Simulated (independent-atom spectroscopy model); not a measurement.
X-ray reflectivity of B₄C / SiC

Model calculation of the specular X-ray reflectivity by Parratt recursion with Névot-Croce roughness and Henke factors; no beam divergence or background; θ is the grazing angle of incidence, not 2θ. Photon energy 8047.8 eV; layers from the top.

```tsv
layer	density (g/cm³)	thickness (nm)	roughness of its top (nm)
B₄C	2.51	2.31	0.77
SiC	3.21	substrate	0.77
```

```tsv
θ (°)	log₁₀ R
0.1	0.00
0.15	-0.01
0.2	-0.01
0.25	-0.04
0.3	-0.99
0.35	-1.50
0.4	-1.88
0.45	-2.21
0.5	-2.50
0.55	-2.77
0.6	-3.03
0.65	-3.28
0.7	-3.52
0.75	-3.75
0.8	-3.98
0.85	-4.20
0.9	-4.40
0.95	-4.58
1	-4.73
1.05	-4.85
1.1	-4.95
1.15	-5.04
1.2	-5.11
1.25	-5.18
1.3	-5.25
1.35	-5.32
1.4	-5.40
1.45	-5.49
1.5	-5.57
1.55	-5.67
1.6	-5.77
1.65	-5.88
1.7	-5.99
1.75	-6.11
1.8	-6.24
1.85	-6.37
1.9	-6.51
1.95	-6.65
2	-6.80
2.05	-6.96
2.1	-7.12
2.15	-7.29
2.2	-7.47
2.25	-7.65
2.3	-7.84
2.35	-8.04
2.4	-8.24
2.45	-8.45
2.5	-8.67
2.55	-8.90
```

The reflectivity stays below one half from 0.3° on. Away from its ends the grid shows no minima deeper than 0.02 in log₁₀ R, and log₁₀ R is -8.9 at 2.55°.
